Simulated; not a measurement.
Unnamed-code input:

Unnamed-code input:
```yaml
crystal:
  lattice:
    - [2.7011096138, 0.0, 0.0]
    - [-1.3505548069, 2.339229544, 0.0]
    - [0.0, 0.0, 4.2555842949]
  atoms:
    - { symbol: Ru, position: [0.3333333333, 0.6666666667, 0.75] }
    - { symbol: Ru, position: [0.6666666667, 0.3333333333, 0.25] }
kpoints:
  mp_grid: { grid: [17, 17, 10] }
hamiltonian:
  xc: r2scan
  dispersion: d4
  pseudopotentials: { paw: { folder: ./paw }, kind: paw }
scf:
  occupations: { method: gaussian, width: 0.1 }
relax:
  f_tol: 0.01
  max_steps: 60
  cell: { stress_tol: 0.015 }
output: { eigenvalues: true }
```

Output (shortened):

```
Relaxation: its limit of steps is 60 (relax.max_steps)
Pseudopotentials: kind: paw
Pseudopotential: Ru, paw, valence charge 16
Functional definition: r2SCAN
Crystal: 2 atoms, lattice volume = 26.889 Å³
Basis set: ecut = 500 eV, 687 PW (Γ), exchange–correlation on 80×80×128 points (64 copies of the dense FFT grid, shifted against one another)
Bands: 20, of which v1, the nominal top of the filled ones, is band 16 counted from 1 (15 counted from 0)
Symmetry: 24 space group operations
Space group: P63/mmc (ITA 194), of the structure as read, at distance tolerance 3.0e-5 Å
k-points: 198 of 2890
PAW frozen core: Ru, regenerated for the run's functional
Initial density: superposition of atomic densities (chi_scale 0.1, normalization cell)
Initial wavefunctions: pseudopotential atomic-orbital guess
Eigensolver: davidson
Functional: x = r2scan, c = r2scan; τ floored in thin density (d = 2e-4 eV/Å³)
all-band conjugate gradients solve this SCF's bands
SCF 1 converged in 7 iterations: F = -11781.836700 eV  dr2 = 3.37e-9
relax step   1: F+E_penalty+E_count = -11781.83670030 eV  Δ(F+E_penalty+E_count) = +0.000e0 eV  max|allowed force component| = 1.735e-17 eV/Å  Δτ_max = 0.0000 Å  P = -0.002 GPa  Ω = 26.889 Å³  (7 SCF iters, dr2 threshold 1.00e-7 eV, accepted)
density extrapolation: transplant  |δρ|_rms = 6.412e-2 e/Å³  SAD shift = 2.955e-3 e/Å³
Crystal: 2 atoms, lattice volume = 26.883 Å³
Initial density: handed on by an earlier stage of this run
Initial wavefunctions: those handed on with the density
SCF 2 converged in 4 iterations: F = -11781.836733 eV  dr2 = 1.73e-8
relax step   2: F+E_penalty+E_count = -11781.83673311 eV  Δ(F+E_penalty+E_count) = -3.282e-5 eV  max|allowed force component| = 2.082e-17 eV/Å  Δτ_max = 0.0000 Å  P = +0.044 GPa  Ω = 26.883 Å³  energy of the carried Pulay correction = +2.233e-6 eV  (4 SCF …
density extrapolation: transplant  |δρ|_rms = 6.412e-2 e/Å³  SAD shift = 1.152e-3 e/Å³
Crystal: 2 atoms, lattice volume = 26.887 Å³
SCF 3 converged in 3 iterations: F = -11781.836751 eV  dr2 = 3.80e-8
relax step   3: F+E_penalty+E_count = -11781.83675085 eV  Δ(F+E_penalty+E_count) = -1.773e-5 eV  max|allowed force component| = 3.469e-18 eV/Å  Δτ_max = 0.0000 Å  P = -0.006 GPa  Ω = 26.887 Å³  energy of the carried Pulay correction = +6.085e-7 eV  (3 SCF …
Crystal: 2 atoms, lattice volume = 26.887 Å³
Initial wavefunctions: pseudopotential atomic-orbital guess (no wavefunctions were taken with the density)
SCF 4 converged in 5 iterations: F = -11781.836750 eV  dr2 = 5.92e-13
relax step   4: F+E_penalty+E_count = -11781.83675026 eV  Δ(F+E_penalty+E_count) = +5.852e-7 eV  max|allowed force component| = 0.000e0 eV/Å  Δτ_max = 0.0000 Å  P = -0.006 GPa  Ω = 26.887 Å³  stress off target by 5.73e-3 GPa  SCF on the basis re-selected at …
SCF converged after 5 iterations
Stability not checked: this state was not tested for a lower state beside it, because too few of the mixer's solves of this state at the end of the SCF gave a …
Free energy (F): -11781.836750 eV
Harris-Foulkes:  -11781.836750 eV  (|F-HF|=7.28e-12)
Internal energy: -11781.825523 eV  (E = F + TS)
E sigma→0 (E₀):  -11781.831136 eV
Entropy (-TS):   -0.011228 eV (-5.614 meV/atom)
Fermi energy:    23.496700 eV
--- Per-component energies (eV) ---
  E_band       = -136.393448
  E_kinetic    = 920.754831
  E_local      = -2517.563078  (includes V_loc(G=0)·N_el)
  E_nonlocal   = 825.325943
  E_hartree    = 834.484069
  E_xc         = -327.486493
  E_vxc        = -479.926558  (∫ρ·V_xc dr)
  E_paw        = -7039.595725  (= ΣΔE_a)
  E_vpaw       = -588.790043  (= ΣTr[D̂ρ^β])
  E_aug_tail   = 0.001292  (compensation charges beyond the density's cutoff)
  E_vtau       = 34.836036  (kinetic-family band-sum trace: ∫τ·v_τ [+ j·A + Jᵃ·Aᵃ] dr)
  E_ewald      = -4476.770885
  E_disp       = -0.353573  (pairwise vdW)
  E_core_change = -0.621905  (= ΣΔE_core)
  E_smearing   = -0.011228  (= −TS)
  E_closure    = 0.000000  (closes the sum)
  Σ components = -11781.836750   (vs F -11781.836750, Δ=0.00e0)
--- Forces (eV/Å), atoms counted from 1 ---
  atom   1  Ru     0.00000000     0.00000000     0.00000000
  atom   2  Ru     0.00000000     0.00000000     0.00000000
  max |Σ_I F_I| component: 4.63e-18 eV/Å
--- Stress (GPa, compression-positive) ---
       -0.005729       0.000000       0.000000
        0.000000      -0.005729       0.000000
        0.000000       0.000000      -0.005286
  P = ⅓ Tr σ = -0.0056 GPa (-0.056 kbar)
  The stress holds the Pulay correction. Without it, at fixed plane waves, as pw.x and ABINIT print it: P = -0.0562 GPa
  The stress includes an estimate of the error left by incomplete SCF convergence (largest component  0.0000 GPa …
--- Band table (eV; the first three rows and the last of 198) ---
  k-point 0: bands = ["-51.8833", "-51.6470", "-21.6396", "-20.6083", "-20.6083", "-20.4173", "-20.4173", "-20.3601", "15.0949", "16.9149", "20.7284", "20.7284", "20.9489", "21.4475", "21.4475", "21.9653", "21.9653", "24.7229", "24.7229", "24.8861"]
  k-point 1: bands = ["-51.8776", "-51.6529", "-21.6097", "-20.6037", "-20.6037", "-20.4220", "-20.4220", "-20.3930", "15.2144", "16.9563", "20.6513", "20.6513", "20.8884", "21.3758", "21.3758", "22.1367", "22.1367", "24.4887", "24.7310", "24.7310"]
  k-point 2: bands = ["-51.8611", "-51.6700", "-21.5227", "-20.5902", "-20.5902", "-20.4881", "-20.4357", "-20.4357", "15.5587", "17.0679", "20.5174", "20.5174", "20.7275", "21.1891", "21.1891", "22.5438", "22.5438", "23.5199", "24.7227", "24.7227"]
  k-point 197: bands = ["-51.6317", "-51.6317", "-21.3819", "-21.3819", "-21.0671", "-21.0671", "-20.5809", "-20.5809", "18.4060", "18.4060", "19.1972", "19.1972", "20.5834", "20.5834", "22.2453", "22.2453", "24.7968", "24.7968", "32.0312", "32.0312"]
  band table: 20 of 20 bands, residual norms ≤ 1.0e-3 eV
--- Relaxed structure (3 steps of the walk, 3 accepted, 1 SCFs on fresh bases) ---
  F+E_penalty+E_count = -11781.83675026 eV   max|allowed force component| = 0.000e0 eV/Å   (the final SCF, on the basis selected at the relaxed cell)
to start a new deck from the relaxed geometry:
  cell:  # Å, volume = 26.8874 Å³
    - [2.6998027363996857, 0.0, 0.0]
    - [-1.3499013681998429, 2.33809775492887, 0.0]
    - [0.0, 0.0, 4.259460981981487]
  atoms:
    - { symbol: Ru, position: [0.3333333333333333, 0.6666666666666666, 0.7499999999999999] }
    - { symbol: Ru, position: [0.6666666666666666, 0.3333333333333333, 0.24999999999999997] }
```

Cost: about 30 core-seconds (a rough figure) on shared cores.

Space group P6_3/mmc (hcp (Mg type)). Symmetry was held in the r²SCAN+D4 relaxation. The run is not spin-polarised. The pairwise dispersion correction was not fitted to metals. Scalar-relativistic: spin–orbit coupling is off unless named, which matters more the heavier the elements.

Potentials: the earlier of the program's two PAW sets. The files were generated under PBE; for other functionals the program regenerates the frozen cores, and for LDA and PBEsol the local potential too.

The unnamed code is a plane-wave DFT program.
